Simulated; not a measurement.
This cell of CrCuO₂ (delafossite type, space group R-3m) is off equilibrium:

```xyz
4
Lattice="1.5064 0.8697 5.7039 -1.5064 0.8697 5.7039 0.0000 -1.7394 5.7039" Properties=species:S:1:pos:R:3 pbc="T T T"
Cu     0.0000     0.0000     0.2220
Cr     0.0000     0.0000     8.5559
O      0.0000     0.0000     1.8556
O      0.0000     0.0000    15.2562
```

Calculation: PBE (plane waves to 420 eV, PAW, scalar-relativistic). k mesh 10×10×10 (Γ-centred), Fermi-Dirac smearing 0.05 eV. Energies are smeared free energies. Stress and pressure are positive under compression. CrCuO2 is run spin-polarised and with no Hubbard U. CrCuO2 was relaxed with its symmetry unable to fall. Relaxed CrCuO2 ends ferromagnetic. Other magnetic orders were not checked, so this need not be the ground state.

Predict the force on every atom, in eV/Å.


```tsv
atom	Fx	Fy	Fz
Cu1	0.000	0.000	-6.628
Cr2	0.000	0.000	0.847
O3	0.000	0.000	4.751
O4	0.000	0.000	1.030
```

Give the stress tensor in GPa and the pressure.


```
    0.8      0.0      0.0
    0.0      0.8      0.0
    0.0      0.0     20.6
```
The pressure, a third of the trace, is 7.4 GPa.

In it atom 1 sits (0.000, 0.000, 0.222) Å away from its relaxed site. What is its energy relative to the relaxed cell?

659 meV/cell.

(For displaced atoms, the force is minus the slope of the energy, and its curvature is a force constant, which sets phonon frequencies.)
